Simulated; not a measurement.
# MoPd: start and end of a relaxation

The cell of MoPd is invented: random cell by space group and Wyckoff sites (F-43m, No. 216). Its size is a rough estimate.

start.xyz

```xyz
2
Lattice="0.0000 2.6682 2.6682 2.6682 0.0000 2.6682 2.6682 2.6682 0.0000" Properties=species:S:1:pos:R:3 pbc="T T T"
Mo    2.6682    2.6682    2.6682
Pd    4.0024    4.0024    4.0024
```

These are results of DFT PBE, scalar-relativistic, plane waves, PAW, not measurements. Cutoff 420 eV, Gaussian smearing, Γ-centred meshes. Cell and atoms relax first on a coarse mesh and then on a finer one. In between, the cell is made exact in the group found at 0.06 Å. In metals the finer mesh still leaves noise of several meV/atom or more. The steps can't lower the symmetry of their start. Collinear spin is switched on along the way, since trial moments persisted in a coarse test.

end.xyz

```xyz
2
Lattice="0.0000 2.8385 2.8385 2.8385 0.0000 2.8385 2.8385 2.8385 0.0000" Properties=species:S:1:pos:R:3 pbc="T T T"
Mo    2.8385    2.8385    2.8385
Pd    4.2577    4.2577    4.2577
```

The symmetry stays F-43m (No. 216). The end has the zinc blende type. The volume per atom grows by 20.4 %, from 19.0 to 22.9 Å³. The shortest distance goes from 2.31 Å (Mo–Pd) to 2.46 Å (Mo–Pd). The energy falls by about 0.33 eV/atom (the start's value is from the coarse mesh).

For MoPd, the volume per atom is 22.87 Å³. The density is 7.35 g/cm³ and the energy over the elements is +1.55 eV/atom. The gap on the 18×18×18 mesh of the 2-atom cell is 0 eV (a metal), the net moment per atom is 0.47 μB and the moment by site is Mo 0.6 μB.

Energies over the elements count from the elements' standard structures at the same level, with no fitted energy shifts. The separate elements lie lower, so it is unstable against them.

The last run used collinear spin and Gaussian smearing of 0.10 eV. The magnetic state reached may not be the lowest. Symmetry constrained the relaxation, so the result can be a saddle point. In all, the 4 runs took 98 s on 1 thread of Intel(R) Xeon(R) 6975P-C (Granite Rapids), with other jobs on the host. Another cell of MoPd relaxed alike but without spin, in P6_3/mmc, lies 0.56 eV/atom lower, so this cell isn't the stable form at this level. Site moments count only spheres around the atoms; the net moment includes the space between them.
